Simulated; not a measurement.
A starting guess for CsTi4S8:

```yaml
crystal:
  lattice:
    - [6.84000, 0.00000, 0.00000]
    - [-3.42000, 5.92361, 0.00000]
    - [0.00000, 0.00000, 8.45645]
  atoms:
    - { symbol: S, position: [0.33333, 0.16667, 0.83455] }
    - { symbol: S, position: [0.33333, 0.66667, 0.83455] }
    - { symbol: S, position: [0.83333, 0.16667, 0.83455] }
    - { symbol: S, position: [0.83333, 0.66667, 0.83455] }
    - { symbol: Ti, position: [0.00000, 0.00000, 0.00000] }
    - { symbol: Ti, position: [0.00000, 0.50000, 0.00000] }
    - { symbol: Ti, position: [0.50000, 0.00000, 0.00000] }
    - { symbol: Ti, position: [0.50000, 0.50000, 0.00000] }
    - { symbol: S, position: [0.16667, 0.33333, 0.16545] }
    - { symbol: S, position: [0.16667, 0.83333, 0.16545] }
    - { symbol: S, position: [0.66667, 0.33333, 0.16545] }
    - { symbol: S, position: [0.66667, 0.83333, 0.16545] }
    - { symbol: Cs, position: [0.00000, 0.00000, 0.50000] }
```

**Question.** What pressure and largest force component does the unnamed program at the r²SCAN+D4 level (PAW) find here?

**Answer.** 1.0 GPa and 0.22 eV/Å.

**Question.** Cell and atoms are relaxed under the start's symmetry. What changes?

**Answer.** The volume grows by 2.7 % and the energy changes by -3 meV/atom; space group P-3m1. Structure at the end of this first relaxation, on a 6×6×4 k-mesh:
```yaml
crystal:
  lattice:
    - [6.83868, 0.00000, 0.00000]
    - [-3.41934, 5.92247, 0.00000]
    - [0.00000, 0.00000, 8.68675]
  atoms:
    - { symbol: S, position: [0.33419, 0.16709, 0.83700] }
    - { symbol: S, position: [0.33333, 0.66667, 0.83683] }
    - { symbol: S, position: [0.83291, 0.16709, 0.83700] }
    - { symbol: S, position: [0.83291, 0.66581, 0.83700] }
    - { symbol: Ti, position: [0.00000, 0.00000, 0.00000] }
    - { symbol: Ti, position: [0.00000, 0.50000, 0.00000] }
    - { symbol: Ti, position: [0.50000, 0.00000, 0.00000] }
    - { symbol: Ti, position: [0.50000, 0.50000, 0.00000] }
    - { symbol: S, position: [0.16709, 0.33419, 0.16300] }
    - { symbol: S, position: [0.16709, 0.83291, 0.16300] }
    - { symbol: S, position: [0.66667, 0.33333, 0.16317] }
    - { symbol: S, position: [0.66581, 0.83291, 0.16300] }
    - { symbol: Cs, position: [0.00000, 0.00000, 0.50000] }
```

A made-up cell: 1T-TiS2 intercalated with Cs, one Cs for four TiS2 cells; neither database checked (COD, Materials Project) lists it. Its standing as an ambient phase is unchecked. The cell was relaxed with r²SCAN+D4 under the symmetry of its start; whether a distortion lowers the energy is not shown. No spin polarisation was allowed. Scalar-relativistic: spin–orbit coupling is off unless named, which matters more the heavier the elements.

Potentials: the later of the program's two PAW sets.
